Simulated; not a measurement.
MoN₂:
```
MoN2
1.0
    1.48572     0.85778     4.48809
   -1.48572     0.85778     4.48809
    0.00000    -1.71556     4.48809
Mo N
1 2
Direct
  0.99976   0.99976   0.99976
  0.41362   0.41362   0.41362
  0.25264   0.25264   0.25264
```
The run is spin-polarised; directions of the spins, atom by atom: 0 ↑ ↑.

Relaxed with PBEsol. Special points in fractions of this cell's reciprocal vectors: Γ (0.000, 0.000, 0.000); T (0.500, 0.500, 0.500); H2 (0.809, 0.191, 0.500); H0 (0.500, -0.191, 0.191); L (0.500, 0.000, 0.000); S0 (0.346, -0.346, 0.000); S2 (0.654, 0.000, 0.346); F (0.500, 0.000, 0.500).

List the band energies nearest the Fermi level at these points for DFT-PBEsol with PAW potentials.

In eV from the Fermi level; about four levels below and three above (degenerate sets whole), none deeper than 8.9 eV; points with the same levels are listed once.

```
k                             below                above
----  -----------------------------  -------------------
Γ ↑         -5.06 -5.06 -2.96 -2.96  1.02 1.96 3.51 3.51
T ↑   -5.11 -5.11 -2.84 -2.84 -1.62       2.39 3.64 3.64
H2 ↑        -3.75 -2.16 -0.71 -0.59       0.90 4.97 5.00
L ↑         -4.62 -3.72 -2.08 -0.24       0.27 2.59 3.01
S0 ↑        -3.75 -1.94 -0.83 -0.57       0.81 5.00 5.08
F ↑         -4.38 -3.79 -2.40 -0.83       0.06 2.62 2.87
Γ ↓         -4.85 -4.85 -2.68 -2.68  2.16 2.36 3.71 3.71
T ↓         -4.73 -2.57 -2.57 -0.76       3.01 3.84 3.84
H2 ↓        -3.54 -3.23 -1.69 -0.53       0.18 1.03 5.21
L ↓         -4.37 -4.27 -3.39 -1.75       0.39 0.96 2.73
S0 ↓        -3.68 -3.21 -1.51 -0.50       0.08 0.94 5.23
F ↓         -4.09 -3.21 -2.06 -0.01       0.52 2.77 2.95
```

Space group R3m. The start of the workflow was typed in or built on a structure type; neither database checked (COD, Materials Project) lists it. Whether it is the stable phase at ambient conditions was not checked. The PBEsol relaxation kept the symmetry of its start; whether a distortion lowers the energy is not shown. The final state is ferromagnetic, the only order run, not a proven ground state. The moments sit mainly on the two N atoms; an antiparallel order of these was not tried. Its formation energy is positive at this level, so the cell may be metastable or incomplete. No Hubbard U is applied. A crystal of weakly bound layers computed without a dispersion correction: the cell and the soft elastic constants depend strongly on that. Scalar-relativistic: spin–orbit coupling is off unless named, which matters more the heavier the elements.

Potentials: the later of the program's two PAW sets.
